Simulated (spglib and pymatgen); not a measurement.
```
CELL_PARAMETERS angstrom
     -2.37154     2.37154     5.64318
      2.37154    -2.37154     5.64318
      2.37154     2.37154    -5.64318
ATOMIC_POSITIONS crystal
  Hg 0.88496 0.88496 0.00000
  Hg 0.11504 0.11504 0.00000
  Br 0.65650 0.65650 0.00000
  Br 0.34350 0.34350 0.00000
```

Task: Give the reciprocal lattice vectors (with 2π) and the volume of the Brillouin zone.

Result: rows in 1/Å:
```
0.0000  1.3247  0.5567
1.3247  0.0000  0.5567
1.3247  1.3247  0.0000
```

Zone volume 1.954 Å⁻³.

Task: Reduce the Γ-centred 7×7×7 Monkhorst–Pack mesh by symmetry and time reversal: how many points are left?

Result: 40 of 343.

Coordinates from mp-23177 of the Materials Project (computed, not measured). By spglib and pymatgen, symprec 0.01 Å.
